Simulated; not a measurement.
CaO (rock salt, Fm-3m) under volume change, the unnamed program at the PBEsol level (PAW), scaled uniformly.

| V (Å³/atom) | E − E(relaxed) (meV/atom) | P (GPa) | gap on the k-mesh (eV) |
|---|---|---|---|
| 12.323 | 46.8 | 13.39 | 3.47 |
| 12.730 | 19.6 | 8.18 | 3.50 |
| 13.136 | [?] | [?] | [?] |
| 13.542 | 0.0 | -0.01 | 3.54 |
| 13.949 | 4.2 | -3.21 | 3.56 |
| 14.355 | 15.8 | -5.93 | 3.57 |
| 14.761 | [?] | [?] | [?] |

Q: Some entries are withheld; supply them.

A: 
- 13.136, E − E(relaxed) (meV/atom): 4.6
- 13.136, P (GPa): 3.75
- 13.136, gap on the k-mesh (eV): 3.53
- 14.761, E − E(relaxed) (meV/atom): 33.9
- 14.761, P (GPa): -8.25
- 14.761, gap on the k-mesh (eV): 3.57

Q: What does a third-order Birch–Murnaghan fit give for V₀, B₀ and B′?

A: V₀ = 13.54 Å³/atom, B₀ = 115 GPa, B′ = 4.4.

Q: How does the gap respond to pressure near equilibrium?

A: dE_g/d ln V ≈ 0.5 eV, so dE_g/dP = −(dE_g/d ln V)/B₀ ≈ -4.6 meV/GPa (for the gap sampled on this mesh).

The PBEsol relaxation kept the symmetry of its start.

Potentials: the later of the program's two PAW sets.
